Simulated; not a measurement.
Input:

Input:
```yaml
crystal:
  lattice:
    - [11.0339690318, 0.0, 0.0]
    - [0.0, 3.8114010159, 0.0]
    - [0.0, 0.0, 10.7996838123]
  atoms:
    - { symbol: Sb, position: [0.9792360606, 0.25, 0.1743347653] }
    - { symbol: Sb, position: [0.4792360606, 0.25, 0.3256652347] }
    - { symbol: Sb, position: [0.0207639394, 0.75, 0.8256652347] }
    - { symbol: Sb, position: [0.5207639394, 0.75, 0.6743347653] }
    - { symbol: Sb, position: [0.6560059905, 0.25, 0.9672407684] }
    - { symbol: Sb, position: [0.1560059905, 0.25, 0.5327592316] }
    - { symbol: Sb, position: [0.3439940095, 0.75, 0.0327592316] }
    - { symbol: Sb, position: [0.8439940095, 0.75, 0.4672407684] }
    - { symbol: S, position: [0.2876935341, 0.25, 0.1930907931] }
    - { symbol: S, position: [0.7876935341, 0.25, 0.3069092069] }
    - { symbol: S, position: [0.7123064659, 0.75, 0.8069092069] }
    - { symbol: S, position: [0.2123064659, 0.75, 0.6930907931] }
    - { symbol: S, position: [0.4500879971, 0.25, 0.8728339052] }
    - { symbol: S, position: [0.9500879971, 0.25, 0.6271660948] }
    - { symbol: S, position: [0.5499120029, 0.75, 0.1271660948] }
    - { symbol: S, position: [0.0499120029, 0.75, 0.3728339052] }
    - { symbol: S, position: [0.6255955902, 0.25, 0.5582972505] }
    - { symbol: S, position: [0.1255955902, 0.25, 0.9417027495] }
    - { symbol: S, position: [0.3744044098, 0.75, 0.4417027495] }
    - { symbol: S, position: [0.8744044098, 0.75, 0.0582972505] }
kpoints:
  mp_grid: { grid: [3, 7, 3] }
hamiltonian:
  xc: lda
  pseudopotentials: { kind: paw }
scf:
  occupations: { method: fixed }
elastic: { mode: relaxed_ion, stencil: two_point, amplitude: 0.005, f_tol: 0.0005 }
```

Output (shortened):

```
Pseudopotential: Sb, paw, valence charge 15
Pseudopotential: S, paw, valence charge 6
Functional definition: SPW92
Crystal: 20 atoms, lattice volume = 454.179 Å³
Basis set: ecut = 420 eV, 8925 PW (Γ)
Bands: 116, of which v1, the nominal top of the filled ones, is band 96 counted from 1 (95 counted from 0)
Symmetry: 8 space group operations
Space group: Pnma (ITA 62), of the structure as read, at distance tolerance 7.7e-5 Å
k-points: 16 of 63
SCF 1 converged in 14 iterations: F = -61126.673258 eV  dr2 = 1.50e-14
relax step   1: F+E_penalty+E_count = -61126.67325832 eV  Δ(F+E_penalty+E_count) = +0.000e0 eV  max|allowed force component| = 1.104e-3 eV/Å  Δτ_max = 0.0000 Å  (14 SCF iters, accepted)
Crystal: 20 atoms, lattice volume = 454.179 Å³
SCF 2 converged in 12 iterations: F = -61126.673258 eV  dr2 = 2.29e-14
relax step   2: F+E_penalty+E_count = -61126.67325790 eV  Δ(F+E_penalty+E_count) = +4.172e-7 eV  max|allowed force component| = 1.167e-3 eV/Å  Δτ_max = 0.0004 Å  (12 SCF iters, rejected (line search))
Crystal: 20 atoms, lattice volume = 454.179 Å³
SCF 3 converged in 8 iterations: F = -61126.673259 eV  dr2 = 9.83e-14
relax step   3: F+E_penalty+E_count = -61126.67325878 eV  Δ(F+E_penalty+E_count) = -4.662e-7 eV  max|allowed force component| = 2.112e-4 eV/Å  Δτ_max = 0.0002 Å  (8 SCF iters, accepted)
Crystal: 20 atoms, lattice volume = 454.179 Å³
SCF 4 converged in 10 iterations: F = -61126.673259 eV  dr2 = 5.76e-16
Crystal: 20 atoms, lattice volume = 451.909 Å³
Basis set: ecut = 420 eV, 8861 PW (Γ)
SCF 5 converged in 13 iterations: F = -61126.668529 eV  dr2 = 7.79e-14
relax step   1: F+E_penalty+E_count = -61126.66852854 eV  Δ(F+E_penalty+E_count) = +0.000e0 eV  max|allowed force component| = 7.726e-2 eV/Å  Δτ_max = 0.0000 Å  (13 SCF iters, accepted)
Crystal: 20 atoms, lattice volume = 451.909 Å³
SCF 6 converged in 11 iterations: F = -61126.670702 eV  dr2 = 3.88e-14
relax step   2: F+E_penalty+E_count = -61126.67070206 eV  Δ(F+E_penalty+E_count) = -2.174e-3 eV  max|allowed force component| = 3.336e-2 eV/Å  Δτ_max = 0.0084 Å  (11 SCF iters, accepted)
Crystal: 20 atoms, lattice volume = 451.909 Å³
SCF 7 converged in 11 iterations: F = -61126.671416 eV  dr2 = 1.14e-14
relax step   3: F+E_penalty+E_count = -61126.67141633 eV  Δ(F+E_penalty+E_count) = -7.143e-4 eV  max|allowed force component| = 1.675e-2 eV/Å  Δτ_max = 0.0074 Å  (11 SCF iters, accepted)
Crystal: 20 atoms, lattice volume = 451.909 Å³
SCF 8 converged in 11 iterations: F = -61126.671382 eV  dr2 = 6.82e-14
relax step   4: F+E_penalty+E_count = -61126.67138178 eV  Δ(F+E_penalty+E_count) = +3.455e-5 eV  max|allowed force component| = 2.749e-2 eV/Å  Δτ_max = 0.0081 Å  (11 SCF iters, rejected (line search))
Crystal: 20 atoms, lattice volume = 451.909 Å³
SCF 9 converged in 11 iterations: F = -61126.671633 eV  dr2 = 2.24e-14
relax step   5: F+E_penalty+E_count = -61126.67163298 eV  Δ(F+E_penalty+E_count) = -2.167e-4 eV  max|allowed force component| = 2.337e-3 eV/Å  Δτ_max = 0.0040 Å  (11 SCF iters, accepted)
Crystal: 20 atoms, lattice volume = 451.909 Å³
SCF 10 converged in 9 iterations: F = -61126.671638 eV  dr2 = 3.60e-14
relax step   6: F+E_penalty+E_count = -61126.67163767 eV  Δ(F+E_penalty+E_count) = -4.689e-6 eV  max|allowed force component| = 7.472e-4 eV/Å  Δτ_max = 0.0006 Å  (9 SCF iters, accepted)
Crystal: 20 atoms, lattice volume = 451.909 Å³
[...]
Fermi energy:    7.991976 eV
--- Per-component energies (eV) ---
  E_band       = -1412.694575
  E_kinetic    = 2949.556996
  E_local      = -15078.654521  (includes V_loc(G=0)·N_el)
  E_nonlocal   = 3282.585717
  E_hartree    = 6638.621479
  E_xc         = -2261.852281
  E_vxc        = -1835.756483  (∫ρ·V_xc dr)
  E_paw        = -42227.176726  (= ΣΔE_a)
  E_vpaw       = -4007.669244  (= ΣTr[D̂ρ^β])
  E_aug_tail   = 0.000002  (compensation charges beyond the density's cutoff)
  E_ewald      = -14436.062883
  E_core_change = 6.308958  (= ΣΔE_core)
  E_smearing   =  0.000000  (= −TS)
  E_closure    = 0.000000  (closes the sum)
  Σ components = -61126.673259   (vs F -61126.673259, Δ=0.00e0)
--- Forces (eV/Å), atoms counted from 1 ---
  atom   1  Sb    -0.00001463     0.00000000     0.00015778
  atom   2  Sb    -0.00001463     0.00000000    -0.00015778
  atom   3  Sb     0.00001463     0.00000000    -0.00015778
  atom   4  Sb     0.00001463     0.00000000     0.00015778
  atom   5  Sb     0.00013604     0.00000000     0.00012133
  atom   6  Sb     0.00013604     0.00000000    -0.00012133
  atom   7  Sb    -0.00013604     0.00000000    -0.00012133
  atom   8  Sb    -0.00013604     0.00000000     0.00012133
  atom   9  S      0.00009198     0.00000000     0.00003576
  atom  10  S      0.00009198     0.00000000    -0.00003576
  atom  11  S     -0.00009198     0.00000000    -0.00003576
  atom  12  S     -0.00009198     0.00000000     0.00003576
  atom  13  S     -0.00021115     0.00000000    -0.00015557
  atom  14  S     -0.00021115     0.00000000     0.00015557
  atom  15  S      0.00021115     0.00000000     0.00015557
  atom  16  S      0.00021115     0.00000000    -0.00015557
  atom  17  S      0.00000656     0.00000000    -0.00013712
  atom  18  S      0.00000656     0.00000000     0.00013712
  atom  19  S     -0.00000656     0.00000000     0.00013712
  atom  20  S     -0.00000656     0.00000000    -0.00013712
  max |Σ_I F_I| component: 6.51e-19 eV/Å
--- Stress (GPa, compression-positive) ---
        0.000056       0.000000       0.000000
        0.000000      -0.002400       0.000000
        0.000000       0.000000      -0.004890
  P = ⅓ Tr σ = -0.0024 GPa (-0.024 kbar)
--- Band table (eV; the first three rows and the last of 16) ---
  k-point 0: bands = ["-20.9944", "-20.9944", "-20.9934", "-20.9934", "-20.9884", "-20.9884", "-20.9849", "-20.9849", "-20.9774", "-20.9773", "-20.9770", "-20.9770", "-20.9720", "-20.9719", "-20.9696", "-20.9695", "-20.9539", "-20.9528", "-20.9511", …
  k-point 1: bands = ["-20.9944", "-20.9944", "-20.9934", "-20.9934", "-20.9884", "-20.9884", "-20.9849", "-20.9849", "-20.9775", "-20.9774", "-20.9770", "-20.9770", "-20.9719", "-20.9719", "-20.9697", "-20.9696", "-20.9536", "-20.9530", "-20.9510", …
  k-point 2: bands = ["-20.9911", "-20.9911", "-20.9907", "-20.9907", "-20.9900", "-20.9900", "-20.9865", "-20.9864", "-20.9756", "-20.9755", "-20.9737", "-20.9737", "-20.9720", "-20.9719", "-20.9715", "-20.9713", "-20.9532", "-20.9521", "-20.9506", …
  k-point 15: bands = ["-20.9963", "-20.9963", "-20.9958", "-20.9957", "-20.9803", "-20.9802", "-20.9796", "-20.9796", "-20.9782", "-20.9782", "-20.9779", "-20.9779", "-20.9608", "-20.9608", "-20.9606", "-20.9606", "-20.9498", "-20.9496", "-20.9491", …
--- Elastic constants: 6 strain directions × 2 members + reference (group order 8) ---
  dense FFT box of the reference and of every strained cell: 75×27×75
  strains applied: 11, 22, 33, 23, 13, 12; error gains …
  reference relaxed by the batch: 3 steps …
  largest displacement 1.6e-4 Å; the constants are those of the deck's cell at these positions:
  atoms:
    - { symbol: Sb, position: [0.9792437663519056, 0.25, 0.17434708299849852] }
    - { symbol: Sb, position: [0.47924376635190574, 0.25, 0.3256529170015014] }
    - { symbol: Sb, position: [0.02075623364809424, 0.75, 0.8256529170015015] }
    - { symbol: Sb, position: [0.5207562336480942, 0.75, 0.6743470829984984] }
    - { symbol: Sb, position: [0.656014419733193, 0.25, 0.967246091063224] }
    - { symbol: Sb, position: [0.15601441973319305, 0.25, 0.5327539089367758] }
    - { symbol: Sb, position: [0.34398558026680687, 0.75, 0.03275390893677584] }
    - { symbol: Sb, position: [0.8439855802668068, 0.75, 0.4672460910632241] }
    - { symbol: S, position: [0.2876970216094425, 0.25, 0.19309278581552256] }
    - { symbol: S, position: [0.7876970216094425, 0.25, 0.3069072141844774] }
    - { symbol: S, position: [0.7123029783905575, 0.75, 0.8069072141844773] }
    - { symbol: S, position: [0.2123029783905574, 0.75, 0.6930927858155225] }
    - { symbol: S, position: [0.4500939364230391, 0.25, 0.8728413260922129] }
    - { symbol: S, position: [0.9500939364230391, 0.25, 0.6271586739077871] }
    - { symbol: S, position: [0.5499060635769608, 0.75, 0.12715867390778718] }
    - { symbol: S, position: [0.04990606357696083, 0.75, 0.3728413260922127] }
    - { symbol: S, position: [0.6255982349241512, 0.25, 0.5583063690756671] }
    - { symbol: S, position: [0.12559823492415126, 0.25, 0.9416936309243327] }
    - { symbol: S, position: [0.3744017650758487, 0.75, 0.4416936309243328] }
    - { symbol: S, position: [0.8744017650758488, 0.75, 0.05830636907566716] }
  C = ∂σ_k/∂η_j (tension-positive GPa; Voigt order 11 22 33 23 13 12):
        45.242     22.154     18.499      0.000      0.000      0.000
        22.149    103.708     33.620      0.000      0.000      0.000
        18.486     33.615     68.264      0.000      0.000      0.000
         0.000      0.000      0.000     35.579      0.000      0.000
         0.000      0.000      0.000      0.000     18.799      0.000
         0.000      0.000      0.000      0.000      0.000     11.434
  reference stress σ⁰ (GPa):      0.000      0.002      0.005      0.000      0.000      0.000
  moduli (Voigt/Reuss/Hill, GPa): K = 40.64/34.78/37.71   G = 22.69/19.02/20.86   E = 52.83   ν = 0.267
  mechanically stable: yes (min eigenvalue of sym C = 11.43 GPa)
  strain η (Voigt 11):  stress-route row diagonal C_11 = 45.24 GPa, energy-path curvature d²(F+E_count+ΔE)/dδ²/Ω₀ = 45.22 GPa
         δ    σ_11 (GPa)             F (eV)   n_scf  n_hpsi   n_pw
    -5.000e-3      -0.2349      -61126.6716380       2   13561   8910   relax 7 steps, max|allowed force component| 1.82e-4 eV/Å
     5.000e-3       0.2175      -61126.6716905       2   13561   8977   relax 6 steps, max|allowed force component| 1.50e-4 eV/Å
  strain η (Voigt 22):  stress-route row diagonal C_22 = 103.71 GPa, energy-path curvature d²(F+E_count+ΔE)/dδ²/Ω₀ = 103.74 GPa
         δ    σ_22 (GPa)             F (eV)   n_scf  n_hpsi   n_pw
    -5.000e-3      -0.5230      -61126.6695770       2   13596   8908   relax 6 steps, max|allowed force component| 3.56e-4 eV/Å
     5.000e-3       0.5141      -61126.6695886       2   13604   8972   relax 5 steps, max|allowed force component| 1.67e-4 eV/Å
  strain η (Voigt 33):  stress-route row diagonal C_33 = 68.26 GPa, energy-path curvature d²(F+E_count+ΔE)/dδ²/Ω₀ = 68.26 GPa
         δ    σ_33 (GPa)             F (eV)   n_scf  n_hpsi   n_pw
    -5.000e-3      -0.3450      -61126.6708442       2   13937   8906   relax 6 steps, max|allowed force component| 2.87e-4 eV/Å
     5.000e-3       0.3376      -61126.6708169       2   13565   8968   relax 5 steps, max|allowed force component| 2.82e-4 eV/Å
  strain η (Voigt 23):  stress-route row diagonal C_44 = 35.58 GPa, energy-path curvature d²(F+E_count+ΔE)/dδ²/Ω₀ = 35.58 GPa
         δ    σ_23 (GPa)             F (eV)   n_scf  n_hpsi   n_pw
    -5.000e-3      -0.1779      -61126.6719927       2   18619   8944   relax 5 steps, max|allowed force component| 4.10e-4 eV/Å
     5.000e-3       0.1779      -61126.6719928       2   18625   8944   relax 5 steps, max|allowed force component| 3.38e-4 eV/Å
  strain η (Voigt 13):  stress-route row diagonal C_55 = 18.80 GPa, energy-path curvature d²(F+E_count+ΔE)/dδ²/Ω₀ = 18.79 GPa
         δ    σ_13 (GPa)             F (eV)   n_scf  n_hpsi   n_pw
    -5.000e-3      -0.0940      -61126.6725813       2   16968   8936   relax 7 steps, max|allowed force component| 2.08e-4 eV/Å
     5.000e-3       0.0940      -61126.6725817       2   16936   8936   relax 6 steps, max|allowed force component| 4.47e-4 eV/Å
  strain η (Voigt 12):  stress-route row diagonal C_66 = 11.43 GPa, energy-path curvature d²(F+E_count+ΔE)/dδ²/Ω₀ = 11.44 GPa
         δ    σ_12 (GPa)             F (eV)   n_scf  n_hpsi   n_pw
    -5.000e-3      -0.0572      -61126.6728661       2   18640   8946   relax 6 steps, max|allowed force component| 4.18e-4 eV/Å
     5.000e-3       0.0572      -61126.6728654       2   18680   8946   relax 6 steps, max|allowed force component| 2.31e-4 eV/Å
```

Cost: very roughly 100 core-minutes on shared cores.

The cell was relaxed with LDA under the symmetry of its start; of distortions, only those at the zone centre were tested. A crystal of weakly bound chains computed without a dispersion correction: the cell and the soft elastic constants depend strongly on that. Spin–orbit coupling is left out wherever it is not named.

Potentials: the later of the program's two PAW sets.

The program is a plane-wave DFT code.
